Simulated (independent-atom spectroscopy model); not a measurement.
**NdAlO₃: ion backscattering**

Material: NdAlO₃, density 6.808 g/cm³ (from a cell in the Crystallography Open Database). Simulated ion backscattering from a thin film (Rutherford cross sections with L'Ecuyer screening, mean atomic weights, no energy loss or resonances); ideal resolution, and atoms about as light as the ion give no peak.

Conditions: 0.1 MeV ¹H ions, scattering angle 170°.

| energy (keV) | assignment | relative intensity | kinematic factor | cross section (b/sr) |
| --- | --- | --- | --- | --- |
| 77.9 | O | 5.9 | 0.7786 | 8.29 |
| 86.2 | Al | 5.2 | 0.8622 | 21.8 |
| 97.3 | Nd | 100.0 | 0.9727 | 419 |
